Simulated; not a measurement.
# RbHgBr2 and its competing phases

These are results of DFT PBE, scalar-relativistic, plane waves, PAW, not measurements. All cells share a 420 eV cutoff and Γ-centred k meshes spaced at most about 0.3 Å⁻¹ (about 0.25 or finer for metals, 2π included). No spin polarisation.

Energies over the elements count from the elements' standard structures at the same level, with no fitted energy shifts. The references include crystalline Br and crystalline Hg.

These are static total energies at zero pressure. No dispersion correction is applied, so the spacing and binding between layers, chains or molecules are poorly described (HgBr I4/mmm). Spin–orbit coupling, which can matter for Hg, is left out. In RbHgBr2 P4/mmm an odd number of electrons in the primitive cell allows no gap without spin; a larger cell or a magnetic state could open one. A magnetic state wasn't ruled out in cells without spin, among them RbHgBr2 P4/mmm. The reference form of Br is held partly by dispersion forces, which this level lacks.

The competitors are the elements and 9 reference phases of this chemical system (from databases or known types, among them HgBr, HgBr2, Rb15Hg16, Rb5Hg19, RbBr, RbBr3, RbHg, RbHg11), relaxed at the same level; some compounds that the Crystallography Open Database lists (Rb3Hg20) aren't among them, so the margin is a lower bound.

The candidate was reached from: perovskite family, infinite layers.

```xyz
4
Lattice="5.8815 0.0000 0.0000 0.0000 5.8815 0.0000 0.0000 0.0000 4.4619" Properties=species:S:1:pos:R:3 pbc="T T T"
Rb    2.9408    2.9408    2.2310
Hg    0.0000    0.0000    0.0000
Br    2.9408    0.0000    0.0000
Br    0.0000    2.9408    0.0000
```

Question: Into what would it decompose?

Answer: Its formation energy is -0.997 eV/atom. The lowest competing mixture at this composition is this:

```tsv
phase	space group	source	share of atoms	ΔE_f (eV/atom)
HgBr	I4/mmm (No. 139)	Materials Project	0.5000	-0.439
RbBr	Fm-3m (No. 225)	textbook type	0.5000	-1.770
```

The mixture lies at -1.105 eV/atom, and the candidate lies at least 108 meV/atom above it. The candidate matches no cell in the subsets of the Crystallography Open Database and the Materials Project at hand. Whether it is a true minimum wasn't tested by phonons.
